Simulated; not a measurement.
A starting guess for YPt₃:

```xyz
4
Lattice="-2.1066 2.1066 4.6924 2.1066 -2.1066 4.6924 2.1066 2.1066 -4.6924" Properties=species:S:1:pos:R:3 pbc="T T T"
Pt     0.0000     0.0000     4.6924
Pt     0.0000     2.1066     2.3462
Pt     2.1066     0.0000     2.3462
Y      0.0000     0.0000     0.0000
```

Problem. What pressure does plane-wave PAW PBEsol find here?

Solution. -22.0 GPa.

Problem. Cell and atoms are relaxed under the start's symmetry. What changes?

Solution. The volume shrinks by 18.1 % and the energy changes by -333 meV/atom; space group I4/mmm. Structure at the end of this first relaxation, on an 11×11×11 k-mesh:
```xyz
4
Lattice="-2.0236 2.0236 4.1660 2.0236 -2.0236 4.1660 2.0236 2.0236 -4.1660" Properties=species:S:1:pos:R:3 pbc="T T T"
Pt     0.0000     0.0000     4.1660
Pt     0.0000     2.0236     2.0830
Pt     2.0236     0.0000     2.0830
Y      0.0000     0.0000     0.0000
```

A made-up cell: these elements were put on the sites of a structure type; neither database checked (COD, Materials Project) lists it. COD files the formula under space group No. 221. Its standing as an ambient phase is unchecked. The PBEsol relaxation kept the symmetry of its start; whether a distortion lowers the energy is not shown. The run is not spin-polarised. Scalar-relativistic: spin–orbit coupling is off unless named, which matters more the heavier the elements.

Potentials: the earlier of the program's two PAW sets. The files were generated under PBE; for other functionals the program regenerates the frozen cores, and for LDA and PBEsol the local potential too.
